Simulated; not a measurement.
Nd:
```
CELL_PARAMETERS angstrom
      3.54453     0.00000     0.00000
     -1.77226     3.06965     0.00000
      0.00000     0.00000    11.29166
ATOMIC_POSITIONS crystal
  Nd 0.00000 0.00000 0.00000
  Nd 0.00000 0.00000 0.50000
  Nd 0.33333 0.66667 0.25000
  Nd 0.66667 0.33333 0.75000
```
Starting moments (μB, in the order of the atoms Nd Nd Nd Nd): 4.1 4.1 3.9 3.9.

Relaxed with PBE+D3(BJ). Special points in fractions of this cell's reciprocal vectors: Γ (0.000, 0.000, 0.000); M (0.500, 0.000, 0.000); K (0.333, 0.333, 0.000); A (0.000, 0.000, 0.500); L (0.500, 0.000, 0.500); H (0.333, 0.333, 0.500).

List the band energies nearest the Fermi level at these points for the unnamed program at the PBE+D3(BJ) level (PAW).

In eV from the Fermi level; about four levels below and three above (degenerate sets whole), none deeper than 8.9 eV; points with the same levels are listed once.

| k | below | above |
|---|---|---|
| Γ ↑ | -0.13 -0.13 -0.13 -0.13 -0.13 | 0.03 0.06 0.11 |
| M ↑ | -0.29 -0.18 -0.08 -0.03 | 0.11 0.16 0.42 0.43 |
| K ↑ | -0.32 -0.22 -0.22 -0.19 | 0.04 0.04 0.07 |
| A ↑ | -0.13 -0.13 -0.01 -0.01 | 0.08 0.08 0.20 0.20 0.20 0.20 |
| L ↑ | -0.19 -0.19 -0.07 -0.07 | 0.27 0.27 0.43 0.43 |
| H ↑ | -0.24 -0.24 -0.11 -0.11 | 0.31 0.31 0.40 0.40 |
| Γ ↓ | -3.09 -1.52 -1.44 -1.20 | 1.13 1.32 1.51 |
| M ↓ | -1.57 -1.42 -0.90 -0.52 | 0.17 0.41 0.44 |
| K ↓ | -0.44 -0.44 | 0.01 0.17 0.17 |
| A ↓ | -2.55 -2.55 -1.15 -1.15 | 1.36 1.36 1.47 1.47 |
| L ↓ | -0.85 -0.85 -0.33 -0.33 | 1.35 1.35 1.68 1.68 |
| H ↓ | -0.60 -0.60 | 0.37 0.37 0.53 0.53 |

Space group P6_3/mmc (dhcp (α-La type)). The PBE+D3(BJ) relaxation kept the symmetry of its start. The final state is ferromagnetic, the only order run, not a proven ground state. Caveat: open 4f shells can settle in a state that is not the lowest. No Hubbard U is applied. The pairwise dispersion correction was not fitted to metals. Spin–orbit coupling is left out wherever it is not named.

Potentials: the later of the program's two PAW sets.
